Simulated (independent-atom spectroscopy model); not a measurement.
**X-ray reflectivity of Fe / VO₂ / LiF / Si**

Calculated: specular X-ray reflectivity by Parratt recursion with Névot-Croce roughness and Henke factors; no beam divergence or background; θ is the grazing angle of incidence, not 2θ. Photon energy 10000 eV; layers from the top.

```
layer  density (g/cm³)  thickness (nm)  roughness of its top (nm)
   Fe             7.17              18                       0.54
  VO₂              3.9            15.3                       0.53
  LiF             2.53            7.24                       0.74
   Si             2.33       substrate                       0.97
```

(θ (°), log₁₀ R): (0.070, -0.02), (0.090, -0.02), (0.110, -0.03), (0.130, -0.04), (0.150, -0.04), (0.170, -0.05), (0.190, -0.06), (0.210, -0.08), (0.230, -0.09), (0.250, -0.12), (0.270, -0.16), (0.290, -0.24), (0.310, -0.37), (0.330, -0.69), (0.350, -1.28), (0.370, -1.36), (0.390, -1.26), (0.410, -1.32), (0.430, -1.40), (0.450, -1.52), (0.470, -1.80), (0.490, -2.33), (0.510, -2.47), (0.530, -2.09), (0.550, -1.95), (0.570, -2.00), (0.590, -2.16), (0.610, -2.35), (0.630, -2.51), (0.650, -2.74), (0.670, -3.07), (0.690, -3.07), (0.710, -2.74), (0.730, -2.56), (0.750, -2.55), (0.770, -2.70), (0.790, -2.95), (0.810, -3.24), (0.830, -3.40), (0.850, -3.50)

The reflectivity stays below one half from 0.31° on. Away from its ends the grid shows 3 minima deeper than 0.02 in log₁₀ R, and log₁₀ R is -3.5 at 0.85°.
